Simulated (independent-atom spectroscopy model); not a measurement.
# Ho₃Sn₇: electron backscattering and penetration

Material: Ho₃Sn₇, density 8.598 g/cm³ (from a DFT-relaxed cell). Monte Carlo simulation with 6000 electron tracks, free-atom Dirac elastic cross sections and the Joy-Luo stopping power; no straggling, secondaries or channelling.

Input settings:

```yaml
task: "sem"
elements: ["Ho", "Sn"]
counts: [3, 7]
density: 8.598   # g/cm^3
beam_energy: [2, 3, 10]   # keV
tilt: 70   # deg
```

Beam tilt 70° from the normal.

| beam (keV) | backscatter coefficient | mean exit energy / beam energy | depth holding 99 % of tracks (nm) | median deposition depth (nm) | radius holding 90 % of exits (nm) |
| --- | --- | --- | --- | --- | --- |
| 2 | 0.62 | 0.77 | 33 | 6.2 | 20 |
| 3 | 0.62 | 0.79 | 57 | 12 | 33 |
| 10 | 0.65 | 0.83 | 340 | 80 | 190 |

Run: 0.33 s of CPU time on 1 thread of Intel(R) Xeon(R) Processor @ 2.60GHz (shared host), peak memory 0.87 GiB.
